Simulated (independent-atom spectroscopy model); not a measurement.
Simulated: specular X-ray reflectivity by Parratt recursion with Névot-Croce roughness and Henke factors; no beam divergence or background; θ is the grazing angle of incidence, not 2θ. Photon energy 8047.8 eV (λ = 1.5406 Å).

Q: A film of Si₃N₄ lies on GaN (density 6.15 g/cm³, roughness 0.6 nm). What thickness, density and surface roughness give this curve?

```csv
θ (°),log₁₀ R
0.07,0.00
0.09,0.00
0.11,-0.01
0.13,-0.01
0.15,-0.01
0.17,-0.01
0.19,-0.01
0.21,-0.02
0.23,-0.03
0.25,-0.05
0.27,-0.33
0.29,-0.47
0.31,-0.15
0.33,-0.47
0.35,-0.59
0.37,-1.20
0.39,-1.83
0.41,-1.22
0.43,-1.66
0.45,-2.88
0.47,-1.67
0.49,-1.79
0.51,-3.21
0.53,-2.25
0.55,-1.97
0.57,-2.45
0.59,-3.52
0.61,-2.33
0.63,-2.33
0.65,-3.14
0.67,-3.14
0.69,-2.52
0.71,-2.68
0.73,-3.89
0.75,-3.12
0.77,-2.74
0.79,-3.02
0.81,-4.58
0.83,-3.22
0.85,-2.96
```

A: The curve was made with thickness 54.5 nm, density 3.09 g/cm³ and roughness 0.59 nm. In a fit the fringe spacing fixes the thickness, the fringe contrast the density (the film is lighter than the substrate, whose critical angle can dominate), and the decay at high angle the roughness. Three successive clear minima on this grid, from 0.65° to 0.81°, give λ/(2Δsin θ) ≈ 55 nm without a refraction correction.
